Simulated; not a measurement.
Here is the system:

Starting cell, hypothetical BiB (zinc blende):

```xyz
4
Lattice="0.0000 5.4556 5.4556 2.7278 2.7278 5.4556 2.7278 2.7278 0.0000" Properties=species:S:1:pos:R:3 pbc="T T T"
Bi     4.0917     9.5473     9.5473
Bi     4.0917     6.8195     6.8195
B      0.0000     0.0000     0.0000
B      2.7278     5.4556     2.7278
```

The atoms are displaced by Q × the pattern below (from a DFPT mode at X = (0.5, 0.5, 0.0), largest move 1; Q in Å), at fixed cell. It is one choice among 2 degenerate patterns. (q is in reciprocal vectors of the primitive cell; the cell shown is doubled to hold the pattern.)

```tsv
atom	x	y	z
Bi1	0.000	-1.000	0.000
Bi2	0.000	1.000	0.000
B3	-0.827	0.000	0.000
B4	0.827	0.000	0.000
```

Level of theory: PBEsol (plane waves to 420 eV, PAW, scalar-relativistic). k mesh 10×10×10 (Γ-centred), Fermi-Dirac smearing 0.05 eV. The energy includes the smearing's −TS. BiB was placed on the zincblende prototype; in this space group it isn't among the measured cells at hand, so it is a hypothetical phase, unless it forms under other conditions. BiB was relaxed with its symmetry unable to fall. Spin-orbit coupling is left out, though Bi is heavy. ΔE is measured from the undisplaced structure.

The scan covers Q from -0.100 to 0.100 Å in 13 points.

Problem. Is this a single well or a double well?

Solution. A single well with its minimum at or next to zero displacement.

Problem. Which space group does the distorted structure have?

Solution. C222_1 (No. 20), lowered from F-43m.

Problem. What is the energy change at Q = 0.100 Å?

Solution. 56.1 meV/cell.

Problem. What harmonic wavenumber does the curvature at Q = 0 give?

Solution. 84 cm⁻¹.

(For displaced atoms, the force is minus the slope of the energy, and its curvature is a force constant, which sets phonon frequencies.)
